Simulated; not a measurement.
hypothetical Pd (diamond)

```yaml
crystal:
  lattice:
    - [0.00000, 2.84263, 2.84263]
    - [2.84263, 0.00000, 2.84263]
    - [2.84263, 2.84263, 0.00000]
  atoms:
    - { symbol: Pd, position: [0.75000, 0.75000, 0.75000] }
    - { symbol: Pd, position: [0.50000, 0.50000, 0.50000] }
```

E(V) scan at fixed shape, V₀ the volume above. Symmetry pins the atoms to their sites.

Computed with PBEsol (plane waves to 420 eV, PAW, scalar-relativistic). k mesh 14×14×14 (Γ-centred), Fermi-Dirac smearing 0.05 eV. E stands for the smeared free energy. Stress and pressure are positive under compression. Pd is run without spin polarisation. Pd was placed on the diamond prototype; in this space group it isn't among the measured cells at hand, so it is a hypothetical phase, unless it forms under other conditions; the measured ambient cells at hand have space group No. 225. Pd was relaxed with its symmetry unable to fall. The zero of ΔE is the relaxed starting cell. The last digit holds for this mesh only.

```
V (Å³/atom)  ΔE (meV/atom)
-----------  -------------
21.592                24.6
21.867                15.3
22.143                 8.4
22.419                 3.6
22.694                 0.9
22.970                 0.0
23.246                 0.8
23.521            withheld
23.797                 7.2
24.072                12.5
24.348                19.0
```

Problem. Fit a third-order Birch-Murnaghan form (E₀, V₀, B₀, B₀′ free) to the given rows and predict ΔE at V = 23.521.

Solution. Least squares on the 10 given rows: ΔE = E₀ + (9V₀B₀/16)·y²·[2 + (B₀′ − 4)y], y = (V₀/V)^(2/3) − 1, with V₀ = 22.969 Å³/atom, B₀ = 83.54 GPa (160.2 GPa = 1 eV/Å³; the term in eV is multiplied by 1000), B₀′ = 5.47, E₀ = -0.01 meV/atom; root-mean-square residual 0.02 meV/atom. At 23.521 the fit gives 3.3 meV/atom; the calculation gives 3.3 meV/atom, the same to the digits shown. For the pressure the fit gives -1.9 GPa against the computed -1.9 GPa.

(A scan under strain: stresses follow from slopes of the energy per volume, elastic moduli from its curvatures.)
